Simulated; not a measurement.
In the unnamed program at the PBE level (PAW), WN in the hexagonal phase (P-6m2; N on 1a, W on 1d) relaxes to a = 2.865 Å, c = 2.908 Å. N has 6 nearest neighbours from 2.20 Å (trigonal prismatic); W has 6 nearest neighbours from 2.20 Å (trigonal prismatic). Against the elements it lies at -0.065 eV/atom, with no fitted shifts.

Electronic character: metallic (no gap).

The bulk modulus is 373 GPa.

The workflow started from an entry of the Crystallography Open Database (COD), which files this formula under 2 space groups. Its standing as an ambient phase is unchecked. The PBE relaxation kept the symmetry of its start; whether a distortion lowers the energy is not shown. The run is not spin-polarised. With an odd number of electrons in the cell and no spin polarisation, the count alone makes it a metal. The references are the lowest solids computed at this level, not always the standard phases (solids in place of the gases). Scalar-relativistic: spin–orbit coupling is off unless named, which matters more the heavier the elements.

Potentials: the later of the program's two PAW sets.
